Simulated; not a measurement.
Data:

GaN:
```yaml
crystal:
  lattice:
    - [0.00000, 2.10995, 2.10995]
    - [2.10995, 0.00000, 2.10995]
    - [2.10995, 2.10995, 0.00000]
  atoms:
    - { symbol: Ga, position: [0.00000, 0.00000, 0.00000] }
    - { symbol: N, position: [0.50000, 0.50000, 0.50000] }
```

This is the PBEsol-relaxed structure.

Q: All from plane-wave PAW PBEsol, unless another level is named. Predict the Born charges (a third of the trace).

A: Ga +3.57, N -3.57 e.

Q: Predict the electronic dielectric constant ε∞ (DFPT).

A: 8.21.

Space group Fm-3m (rock salt). This is a known high-pressure phase of the composition, computed here at zero pressure and temperature. Symmetry was held in the PBEsol relaxation; whether a distortion lowers the energy is not shown. Spin–orbit coupling is left out wherever it is not named.

Potentials: the earlier of the program's two PAW sets. The files were generated under PBE; for other functionals the program regenerates the frozen cores, and for LDA and PBEsol the local potential too.
